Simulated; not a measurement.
## AcSb (rocksalt structure)

The computed numbers are results of PBEsol, scalar-relativistic (no spin polarisation) in a plane-wave PAW code at 600 eV, 8×8×8 k-mesh, Gaussian smearing of 0.05 eV. The datasets are the program's generated set soft_2.

```xyz
2
Lattice="0.0000 3.3489 3.3489 3.3489 0.0000 3.3489 3.3489 3.3489 0.0000" Properties=species:S:1:pos:R:3 pbc="T T T"
Ac    3.3489    3.3489    3.3489
Sb    0.0000    0.0000    0.0000
```

The start was a prototype's sites filled with these elements, not a measured cell.

The cell above was scaled in volume, its shape and atoms being fixed by the lattice's symmetry. Energies are counted from the cell above.

Cell and atoms are those of this level's equilibrium.

```tsv
V (Å³/atom)	ΔE (meV/atom)	P (GPa)
36.06	10.4	2.3
36.81	2.5	1.1
37.56	0.0	0.0
38.31	2.4	-1.0
39.06	9.3	-1.9
```

**Question.** What do the points give for the equilibrium volume, the bulk modulus and its pressure derivative (third-order Birch–Murnaghan)?

**Answer.** V0 = 37.56 Å³/atom, B0 = 52 GPa, B0′ isn't fixed: the energies give 3.5, and a fit of the pressures differs by over 0.35.

B0·V0 = 52.4 GPa × 37.56 Å³ = 12.29 eV/atom sets the scale: near the minimum ΔE ≈ ½ B0 V0 x², with x = V/V0 − 1, and a pressure of 0.5 GPa squeezes the volume by about 1 %. At the ends of the curve: x = −4.0 % predicts 9.8 meV/atom and the run gives 10.4; x = +4.0 % predicts 9.9 meV/atom and the run gives 9.3. The lopsidedness is anharmonic: atoms resist being pushed together more than being pulled apart.

These numbers lack spin–orbit coupling. The run is a metal.

Run times: 5 of the runs behind this (PBEsol single point; inputs of 2 atoms) took 1.8 to 6.9 s of wall time each (median 1.8 s), on 4 threads of Arm Neoverse V1. Launch command: `dft run input.yaml --threads 4 --pin off --max-ram 4096MiB --backend cpu --events-out ev --progress --plain --runs-dir out`. The hosts were shared, and the program was a development build.
